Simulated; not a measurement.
SiS2:
```cif
data_S8Si4
_chemical_formula_sum 'Si4 S8'
_space_group_name_H-M_alt 'I-42d'
_space_group_IT_number 122
_space_group_name_Hall 'I -4 2bw'
_cell_length_a 5.65239
_cell_length_b 5.65239
_cell_length_c 8.71649
_cell_angle_alpha 90.000
_cell_angle_beta 90.000
_cell_angle_gamma 90.000
loop_
_atom_site_label
_atom_site_type_symbol
_atom_site_symmetry_multiplicity
_atom_site_Wyckoff_symbol
_atom_site_fract_x
_atom_site_fract_y
_atom_site_fract_z
_atom_site_occupancy
Si1 Si 4 a 0.00000 0.00000 0.00000 1
S1 S 8 d 0.25000 0.28638 0.37500 1
```
(The calculation used a cell of 6 atoms; values per cell refer to that cell.)

This is the PBE-relaxed structure.

Q: All from PBE in a plane-wave PAW code, unless another level is named. Give the hole effective mass.

A: 1.1, 1.1, 1.7 mₑ (principal values).

Q: Give the formation energy from the elements (no fitted shifts).

A: -631 meV/atom.

Q: And the smallest direct gap on the standard path?

A: 3.29 eV.

Q: And the electron effective mass?

A: 0.45, 0.64, 0.69 mₑ (principal values).

Q: Next, the weight of the conduction-edge state by species (Voronoi cells)?

A: S 57 %, Si 43 %.

Q: Predict the conduction-band minimum.

A: on the M–S line, 73 % of the way from M (4 equivalent valleys).

The first step of the workflow began from a Materials Project structure, measured or hypothetical; the Crystallography Open Database files this formula in space group No. 122, but the cells were not matched. Whether it is the stable phase at ambient conditions was not checked. The cell was relaxed with PBE under the symmetry of its start; its stability against distortions is not shown here. The references are the lowest solids computed at this level, not always the standard phases.

Potentials: the later of the program's two PAW sets.
